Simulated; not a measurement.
A run. Input:

Input:
```yaml
crystal:
  lattice:
    - [1.6045530782, 0.9263891516, 7.7723074305]
    - [-1.6045530782, 0.9263891516, 7.7723074305]
    - [0.0, -1.8527783032, 7.7723074305]
  atoms:
    - { symbol: Hf, position: [0.7796400472, 0.7796400472, 0.7796400472] }
    - { symbol: Hf, position: [0.2203599528, 0.2203599528, 0.2203599528] }
    - { symbol: Hf, position: [0.0, 0.0, 0.0] }
    - { symbol: N, position: [0.6120865394, 0.6120865394, 0.6120865394] }
    - { symbol: N, position: [0.3879134606, 0.3879134606, 0.3879134606] }
kpoints:
  mp_grid: { grid: [15, 15, 15] }
hamiltonian:
  xc: r2scan
  pseudopotentials: { paw: { folder: ./paw }, kind: paw }
scf:
  occupations: { method: gaussian, width: 0.05 }
relax:
  f_tol: 0.01
  max_steps: 60
  cell: { stress_tol: 0.015 }
output: { eigenvalues: true }
```

Output (shortened):

```
basis.fft_grid_basis auto: the FFT boxes are laid along the combinations [[1, 0, -1], [0, 1, -1], [0, 0, 1]] of the cell's own vectors, 3.209, 3.209 and 7.990 …
Pseudopotential: Hf, paw, valence charge 26
Pseudopotential: N, paw, valence charge 5
Functional definition: r2SCAN
Crystal: 5 atoms, lattice volume = 69.318 Å³
Basis set: ecut = 500 eV, 1763 PW (Γ), FFT grids on a1−a3, a2−a3, a3, exchange–correlation on 96×96×240 points (64 copies of the dense FFT grid, shifted against one another)
Bands: 53, of which v1, the nominal top of the filled ones, is band 44 counted from 1 (43 counted from 0)
Symmetry: 12 space group operations
Space group: R-3m (ITA 166), of the structure as read, at distance tolerance 4.1e-5 Å
k-points: 344 of 3375
SCF iter   1: F=—  HF=-47983.676876 eV  |F-HF|=—  |Δ(HF+E_count)|=         —  Δρ=8.31e-2  dr2=3.77e1  dr2_τ=2.90e-1  ethr=3.10e-3  ⟨swp⟩=5.2  Hψ=53636  notcnv=0  defer=78
preconditioner: auto → Kerker (q_TF=auto, 2.839 Å⁻¹)
SCF iter   2: F=—  HF=-47981.169189 eV  |F-HF|=—  |Δ(HF+E_count)|=    2.51e0  Δρ=5.38e-2  dr2=1.89e1  dr2_τ=8.46e-2  ethr=3.10e-3  ⟨swp⟩=3.8  Hψ=33925  notcnv=0  defer=992
SCF iter   3: F=—  HF=-47979.826170 eV  |F-HF|=—  |Δ(HF+E_count)|=    1.34e0  Δρ=3.47e-2  dr2=4.36e0  dr2_τ=2.07e-1  ethr=3.10e-3  ⟨swp⟩=3.4  Hψ=39284  notcnv=0  defer=1188
SCF iter   4: F=—  HF=-47979.072123 eV  |F-HF|=—  |Δ(HF+E_count)|=   7.54e-1  Δρ=1.78e-2  dr2=3.02e-1  dr2_τ=1.71e-2  ethr=3.10e-3  ⟨swp⟩=3.2  Hψ=31849  notcnv=0  defer=1217
SCF iter   5: F=—  HF=-47979.051199 eV  |F-HF|=—  |Δ(HF+E_count)|=   2.09e-2  Δρ=8.54e-3  dr2=6.02e-2  dr2_τ=5.84e-3  ethr=3.43e-4  ⟨swp⟩=2.3  Hψ=30806  notcnv=0  defer=1210
SCF iter   6: F=—  HF=-47979.032646 eV  |F-HF|=—  |Δ(HF+E_count)|=   1.86e-2  Δρ=4.11e-3  dr2=1.14e-2  dr2_τ=6.25e-4  ethr=6.84e-5  ⟨swp⟩=2.1  Hψ=33981  notcnv=0  defer=1210
SCF iter   7: F=—  HF=-47979.033234 eV  |F-HF|=—  |Δ(HF+E_count)|=   5.88e-4  Δρ=1.75e-3  dr2=2.00e-3  dr2_τ=1.71e-4  ethr=1.29e-5  ⟨swp⟩=2.0  Hψ=34332  notcnv=0  defer=1206
SCF iter   8: F=—  HF=-47979.032682 eV  |F-HF|=—  |Δ(HF+E_count)|=   5.52e-4  Δρ=9.27e-4  dr2=6.95e-4  dr2_τ=5.65e-5  ethr=2.28e-6  ⟨swp⟩=2.3  Hψ=32448  notcnv=0  defer=1206
SCF iter  13: F=-47979.032509 eV  HF=-47979.032509 eV  |F-HF|=2.59e-8  |Δ(HF+E_count)|=   6.35e-8  Δρ=8.24e-6  dr2=3.74e-8  dr2_τ=6.96e-9  ethr=1.14e-10  ⟨swp⟩=10.9  Hψ=99515  notcnv=0
SCF 1 converged in 13 iterations: F = -47979.032509 eV  dr2 = 3.74e-8
relax step   1: F+E_penalty+E_count = -47979.03250882 eV  Δ(F+E_penalty+E_count) = +0.000e0 eV  max|allowed force component| = 1.004e-2 eV/Å  Δτ_max = 0.0000 Å  P = +0.012 GPa  Ω = 69.318 Å³  (13 SCF iters, dr2 threshold 1.00e-7 eV, accepted)
Crystal: 5 atoms, lattice volume = 69.384 Å³
Basis set: ecut = 500 eV, 1769 PW (Γ), FFT grids on a1−a3, a2−a3, a3, exchange–correlation on 96×96×240 points (64 copies of the dense FFT grid, shifted against one another)
iter 1 solved again at ethr=1.09e-6 eV; its pass at ethr=3.10e-3 eV (dr2=9.62e-4 eV) is discarded
SCF iter   1: F=—  HF=-47979.031798 eV  |F-HF|=—  |Δ(HF+E_count)|=         —  Δρ=4.81e-4  dr2=9.40e-4  dr2_τ=1.20e-3  ethr=1.09e-6  ⟨swp⟩=1.9  Hψ=58359  notcnv=0
preconditioner: auto → Kerker (q_TF=auto, 2.839 Å⁻¹)
SCF iter   2: F=—  HF=-47979.032422 eV  |F-HF|=—  |Δ(HF+E_count)|=   6.24e-4  Δρ=2.74e-4  dr2=3.51e-4  dr2_τ=2.17e-6  ethr=1.07e-6  ⟨swp⟩=2.0  Hψ=30145  notcnv=0
SCF iter   3: F=—  HF=-47979.032392 eV  |F-HF|=—  |Δ(HF+E_count)|=   2.97e-5  Δρ=1.19e-4  dr2=5.36e-5  dr2_τ=1.40e-6  ethr=3.99e-7  ⟨swp⟩=2.0  Hψ=26126  notcnv=0
SCF iter   4: F=—  HF=-47979.032380 eV  |F-HF|=—  |Δ(HF+E_count)|=   1.18e-5  Δρ=6.87e-5  dr2=1.20e-5  dr2_τ=2.42e-7  ethr=6.09e-8  ⟨swp⟩=2.1  Hψ=26487  notcnv=0
SCF iter   5: F=—  HF=-47979.032380 eV  |F-HF|=—  |Δ(HF+E_count)|=   1.40e-7  Δρ=3.37e-5  dr2=6.90e-7  dr2_τ=5.70e-8  ethr=1.36e-8  ⟨swp⟩=2.0  Hψ=20565  notcnv=0
SCF iter   6: F=—  HF=-47979.032380 eV  |F-HF|=—  |Δ(HF+E_count)|=   3.16e-7  Δρ=1.51e-5  dr2=8.53e-8  dr2_τ=8.82e-9  ethr=7.84e-10  ⟨swp⟩=2.0  Hψ=33007  notcnv=0
SCF iter   7: F=—  HF=-47979.032380 eV  |F-HF|=—  |Δ(HF+E_count)|=   4.44e-8  Δρ=5.26e-6  dr2=1.91e-8  dr2_τ=1.33e-9  ethr=9.70e-11  ⟨swp⟩=2.0  Hψ=33045  notcnv=0
SCF iter   8: F=—  HF=-47979.032380 eV  |F-HF|=—  |Δ(HF+E_count)|=   1.45e-8  Δρ=3.30e-6  dr2=7.92e-9  dr2_τ=7.86e-10  ethr=7.15e-12  ⟨swp⟩=6.6  Hψ=84605  notcnv=0
SCF iter   9: F=-47979.032380 eV  HF=-47979.032380 eV  |F-HF|=7.93e-10  |Δ(HF+E_count)|=   3.26e-9  Δρ=1.43e-6  dr2=2.11e-9  dr2_τ=4.89e-11  ethr=7.15e-12  ⟨swp⟩=5.0  Hψ=67985  notcnv=0
the search or the solves at the SCF's close seem to have found levels that the self-consistency loop had missed (the run counts 1) …
SCF 2 converged in 9 iterations: F = -47979.032380 eV  dr2 = 2.11e-9
relax step   2: F+E_penalty+E_count = -47979.03238044 eV  Δ(F+E_penalty+E_count) = +1.284e-4 eV  max|allowed force component| = 3.286e-2 eV/Å  Δτ_max = 0.0027 Å  P = -0.146 GPa  Ω = 69.384 Å³  energy of the carried Pulay correction = -1.629e-5 eV  (9 SCF …
Crystal: 5 atoms, lattice volume = 69.324 Å³
iter 1 solved again at ethr=5.90e-7 eV; its pass at ethr=3.10e-3 eV (dr2=5.19e-4 eV) is discarded
SCF iter   1: F=—  HF=-47979.032122 eV  |F-HF|=—  |Δ(HF+E_count)|=         —  Δρ=3.79e-4  dr2=5.04e-4  dr2_τ=8.16e-4  ethr=5.90e-7  ⟨swp⟩=1.9  Hψ=58253  notcnv=0
preconditioner: auto → Kerker (q_TF=auto, 2.839 Å⁻¹)
SCF iter   2: F=—  HF=-47979.032549 eV  |F-HF|=—  |Δ(HF+E_count)|=   4.26e-4  Δρ=2.11e-4  dr2=1.82e-4  dr2_τ=1.37e-6  ethr=5.73e-7  ⟨swp⟩=2.0  Hψ=30538  notcnv=0
SCF iter   3: F=—  HF=-47979.032528 eV  |F-HF|=—  |Δ(HF+E_count)|=   2.01e-5  Δρ=9.82e-5  dr2=3.32e-5  dr2_τ=1.08e-6  ethr=2.07e-7  ⟨swp⟩=2.0  Hψ=26126  notcnv=0
SCF iter   4: F=—  HF=-47979.032521 eV  |F-HF|=—  |Δ(HF+E_count)|=   7.28e-6  Δρ=4.94e-5  dr2=7.00e-6  dr2_τ=1.82e-7  ethr=3.77e-8  ⟨swp⟩=2.0  Hψ=24413  notcnv=0
SCF iter   5: F=—  HF=-47979.032521 eV  |F-HF|=—  |Δ(HF+E_count)|=   1.06e-7  Δρ=2.86e-5  dr2=4.93e-7  dr2_τ=3.58e-8  ethr=7.95e-9  ⟨swp⟩=2.0  Hψ=20019  notcnv=0
SCF iter   6: F=—  HF=-47979.032521 eV  |F-HF|=—  |Δ(HF+E_count)|=   7.26e-8  Δρ=1.02e-5  dr2=3.95e-8  dr2_τ=4.63e-9  ethr=5.61e-10  ⟨swp⟩=2.0  Hψ=33033  notcnv=0
SCF iter   7: F=—  HF=-47979.032521 eV  |F-HF|=—  |Δ(HF+E_count)|=   2.28e-8  Δρ=3.82e-6  dr2=1.31e-8  dr2_τ=1.22e-9  ethr=4.49e-11  ⟨swp⟩=2.0  Hψ=33359  notcnv=0
SCF iter   8: F=—  HF=-47979.032521 eV  |F-HF|=—  |Δ(HF+E_count)|=  7.13e-10  Δρ=1.45e-6  dr2=2.06e-9  dr2_τ=1.79e-10  ethr=1.49e-11  ⟨swp⟩=2.0  Hψ=30675  notcnv=0
SCF iter  13: F=-47979.032521 eV  HF=-47979.032521 eV  |F-HF|=1.46e-11  |Δ(HF+E_count)|=  2.18e-11  Δρ=2.62e-8  dr2=5.29e-13  dr2_τ=2.22e-14  ethr=1.00e-12  ⟨swp⟩=5.2  Hψ=79819  notcnv=0
SCF 3 converged in 13 iterations: F = -47979.032521 eV  dr2 = 5.29e-13
relax step   3: F+E_penalty+E_count = -47979.03252104 eV  Δ(F+E_penalty+E_count) = -1.222e-5 eV  max|allowed force component| = 9.434e-4 eV/Å  Δτ_max = 0.0005 Å  P = -0.004 GPa  Ω = 69.324 Å³  energy of the carried Pulay correction = -1.389e-6 eV  (13 SCF iters, accepted)
Crystal: 5 atoms, lattice volume = 69.324 Å³
iter 1 solved again at ethr=5.63e-8 eV; its pass at ethr=3.10e-3 eV (dr2=4.95e-5 eV) is discarded
SCF iter   1: F=—  HF=-47979.032520 eV  |F-HF|=—  |Δ(HF+E_count)|=         —  Δρ=7.54e-7  dr2=9.98e-11  dr2_τ=9.20e-11  ethr=5.63e-8  ⟨swp⟩=3.2  Hψ=108199  notcnv=0
preconditioner: auto → Kerker (q_TF=auto, 2.839 Å⁻¹)
SCF iter   2: F=—  HF=-47979.032522 eV  |F-HF|=—  |Δ(HF+E_count)|=   2.02e-6  Δρ=3.76e-7  dr2=3.44e-11  dr2_τ=2.15e-11  ethr=1.00e-12  ⟨swp⟩=4.0  Hψ=53165  notcnv=0
SCF iter   3: F=—  HF=-47979.032522 eV  |F-HF|=—  |Δ(HF+E_count)|=  1.46e-11  Δρ=2.60e-7  dr2=1.19e-11  dr2_τ=4.50e-12  ethr=1.00e-12  ⟨swp⟩=1.0  Hψ=18232  notcnv=0
SCF iter   4: F=-47979.032522 eV  HF=-47979.032522 eV  |F-HF|=0.00e0  |Δ(HF+E_count)|=  1.46e-11  Δρ=1.29e-7  dr2=2.88e-12  dr2_τ=8.78e-13  ethr=1.00e-12  ⟨swp⟩=6.5  Hψ=83125  notcnv=0
SCF 4 converged in 4 iterations: F = -47979.032522 eV  dr2 = 2.88e-12
relax step   4: F+E_penalty+E_count = -47979.03252218 eV  Δ(F+E_penalty+E_count) = -1.146e-6 eV  max|allowed force component| = 9.436e-4 eV/Å  Δτ_max = 0.0000 Å  P = -0.004 GPa  Ω = 69.324 Å³  stress off target by 8.13e-3 GPa  SCF on the basis re-selected at …
basis re-selected at this cell: Δ(F+E_penalty+E_count) = -1.146e-6 eV, ΔP = +0.000 GPa vs the last step
the relaxation is at rest under the 12 symmetry operations that the run kept from its start: a minimum is not shown …
SCF converged after 4 iterations
Stability not checked: this state was not tested for a lower state beside it, because too few of the mixer's solves of this state at the end of the SCF gave a …
Free energy (F): -47979.032522 eV
Harris-Foulkes:  -47979.032522 eV  (|F-HF|=0.00e0)
Internal energy: -47979.030939 eV  (E = F + TS)
E sigma→0 (E₀):  -47979.031731 eV
Entropy (-TS):   -0.001583 eV (-0.317 meV/atom)
Fermi energy:    20.148437 eV
--- Per-component energies (eV) ---
  E_band       = 154.456871
  E_kinetic    = 1484.225336
  E_local      = -18414.755159  (includes V_loc(G=0)·N_el)
  E_nonlocal   = 241.285151
  E_hartree    = 9021.178299
  E_xc         = -875.561968
  E_vxc        = -1010.551596  (∫ρ·V_xc dr)
  E_paw        = -23424.735891  (= ΣΔE_a)
  E_vpaw       = -239.307444  (= ΣTr[D̂ρ^β])
  E_aug_tail   = 0.000256  (compensation charges beyond the density's cutoff)
  E_vtau       = 51.203685  (kinetic-family band-sum trace: ∫τ·v_τ [+ j·A + Jᵃ·Aᵃ] dr)
  E_ewald      = -16011.572497
  E_core_change = 0.905533  (= ΣΔE_core)
  E_smearing   = -0.001583  (= −TS)
  E_closure    = 0.000000  (closes the sum)
  Σ components = -47979.032522   (vs F -47979.032522, Δ=0.00e0)
  [band-id]    e_kinetic+e_local+e_nonlocal+2·e_hartree+e_vxc+e_vpaw+e_augmentation_tail+e_vtau = 154.456828   (vs E_band 154.456871, Δ=-4.28e-5)
--- Forces (eV/Å), atoms counted from 1 ---
  atom   1  Hf     0.00000000     0.00000000    -0.00094363
  atom   2  Hf     0.00000000     0.00000000     0.00094363
  atom   3  Hf     0.00000000     0.00000000     0.00000000
  atom   4  N      0.00000000     0.00000000    -0.00070708
  atom   5  N      0.00000000     0.00000000     0.00070708
  max |Σ_I F_I| component: 9.25e-18 eV/Å
--- Stress (GPa, compression-positive) ---
       -0.008128       0.000000       0.000000
        0.000000      -0.008128       0.000000
        0.000000       0.000000       0.004255
  P = ⅓ Tr σ = -0.0040 GPa (-0.040 kbar)
--- Band table (eV; the first three rows and the last of 344) ---
  k-point 0: bands = ["-44.4758", "-43.4827", "-43.4436", "-12.7454", "-12.2610", "-12.2610", "-11.8216", "-11.2850", "-11.2109", "-11.2109", "-11.1419", "-11.1419", "2.4599", "3.8953", "7.1667", "7.1667", "7.1683", "7.2211", "7.2233", "7.2233", "7.2468", …
  k-point 1: bands = ["-44.4741", "-43.4807", "-43.4424", "-12.7373", "-12.2967", "-12.2677", "-11.8081", "-11.3007", "-11.2236", "-11.2183", "-11.1700", "-11.1465", "2.5275", "3.8804", "7.1679", "7.1686", "7.1703", "7.2207", "7.2223", "7.2229", "7.2437", …
  k-point 2: bands = ["-44.4692", "-43.4750", "-43.4389", "-12.7144", "-12.3930", "-12.2867", "-11.7739", "-11.3577", "-11.2603", "-11.2387", "-11.2335", "-11.1597", "2.7165", "3.8374", "7.1721", "7.1741", "7.1763", "7.2150", "7.2217", "7.2241", "7.2351", …
  k-point 343: bands = ["-44.4741", "-43.4811", "-43.4419", "-12.7622", "-12.2950", "-12.2677", "-11.7002", "-11.3868", "-11.2259", "-11.2174", "-11.1683", "-11.1473", "2.5892", "3.8065", "7.1681", "7.1686", "7.1691", "7.2160", "7.2214", "7.2229", "7.2437", …
--- Relaxed structure (3 steps of the walk, 2 accepted, 1 SCFs on fresh bases) ---
  F+E_penalty+E_count = -47979.03252218 eV   max|allowed force component| = 9.436e-4 eV/Å   (the final SCF, on the basis selected at the relaxed cell)
  cell:  # Å, volume = 69.3240 Å³
    - [1.6047951432530512, 0.9265289079513533, 7.770586844669445]
    - [-1.6047951432530512, 0.9265289079513533, 7.770586844669445]
    - [0.0, -1.8530578159027054, 7.770586844669445]
  atoms:
    - { symbol: Hf, position: [0.7796170417898085, 0.7796170417898085, 0.7796170417898084] }
    - { symbol: Hf, position: [0.2203829582101917, 0.2203829582101917, 0.22038295821019166] }
    - { symbol: Hf, position: [0.0, 0.0, 0.0] }
    - { symbol: N, position: [0.6120667408691717, 0.6120667408691717, 0.6120667408691716] }
    - { symbol: N, position: [0.3879332591308286, 0.3879332591308286, 0.38793325913082854] }
```

Cost: roughly 19 core-minutes on shared cores.

The first step of the workflow began from a Materials Project structure, measured or hypothetical; the Crystallography Open Database copy checked does not list it. Whether it is the stable phase at ambient conditions was not checked. The cell was relaxed with r²SCAN under the symmetry of its start; whether a distortion lowers the energy is not shown. No spin polarisation was allowed. Spin–orbit coupling is left out wherever it is not named.

Potentials: the earlier of the program's two PAW sets. The files were generated under PBE; for other functionals the program regenerates the frozen cores, and for LDA and PBEsol the local potential too.

The program is a plane-wave DFT code.
